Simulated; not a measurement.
## ThS in the rocksalt structure

Method: r²SCAN, scalar-relativistic; no spin polarisation; PAW, 500 eV, 10×10×10 k-mesh, Gaussian smearing of 0.05 eV. The datasets are the program's generated set soft_2.

```
CELL_PARAMETERS angstrom
0.00000 2.86079 2.86079
2.86079 0.00000 2.86079
2.86079 2.86079 0.00000
ATOMIC_POSITIONS crystal
Th 0.50000 0.50000 0.50000
S 0.00000 0.00000 0.00000
```

The start was a prototype's sites filled with these elements; the Crystallography Open Database holds the compound in this structure.

Cell and atoms are those of this level's equilibrium.

The cell has space group Fm-3m (read at 0.01 Å). In it the stress is 0.00, 0.00, 0.00, 0.00, 0.00, 0.00 GPa and the largest force component 0.000 eV/Å. Each change below starts from this cell, without further relaxation. Stress is in GPa, positive in compression, in the order xx, yy, zz, yz, xz, xy; energies are counted from the cell above and are free energies with the smearing's entropy, which match forces and stress in a metal.

Task: What happens when atom 1 (Th) is moved by 0.02 Å along x?

Result: The energy changes by 1.6 meV per cell, and the force on it along the shift is -0.159 eV/Å (−F/u = 7.96 eV/Å²). Stress: 0.05, 0.00, 0.00, 0.00, 0.00, 0.00.
```
atom  Fx (eV/Å)     Fy     Fz
 Th1     -0.159  0.000  0.000
  S2      0.159  0.000  0.000
```
In a harmonic crystal the energy would rise by −½F·u = ½ × 7.96 × 0.02² eV = 1.6 meV, which matches.

Task: What stress follows from an engineering strain of 2 % in zz, atoms carried along?

Result: -0.62, -0.62, -5.35, 0.00, 0.00, 0.00 GPa; the energy changes by 16.6 meV per cell.
The change of the stress over the strain gives a clamped-atom stiffness of about 268 GPa for this component, a secant value that lies under the elastic constant in tension and over it in compression, by several per cent for each per cent of strain.
In a harmonic crystal the energy would rise by V(½Cε² − σ₀ε), with σ₀ the stress of the unstrained cell, = 15.6 meV, close to the run's value; the rest has the sign of the anharmonic part, which a secant stiffness overstates.

Task: All atoms and the cell are disturbed at random:
```
CELL_PARAMETERS angstrom
0.02256 2.87322 2.83626
2.91463 0.04013 2.81868
2.95185 2.89287 0.00291
ATOMIC_POSITIONS crystal
Th 0.49673 0.49446 0.49568
S 0.00327 0.00554 0.00432
```
Give the energy change, the stress and the forces.

Result: 53.2 meV per cell; stress -4.94, -0.35, 3.68, -0.17, -0.09, -0.19 GPa.
```
atom  Fx (eV/Å)      Fy      Fz
 Th1      0.357   0.348   0.448
  S2     -0.357  -0.348  -0.448
```

Scalar-relativistic only: spin–orbit splittings of the heavy atoms' levels are missing.

Timing: 4 timed runs behind this (r2SCAN single point; inputs of 2 atoms) took 4.3 to 32 s of wall time each, on 2 threads (processor not recorded). Launch command: `dft run input.yaml --threads 2 --pin off --max-ram 2662MiB --backend cpu --events-out ev --progress --plain --runs-dir out`. The program was a development build.
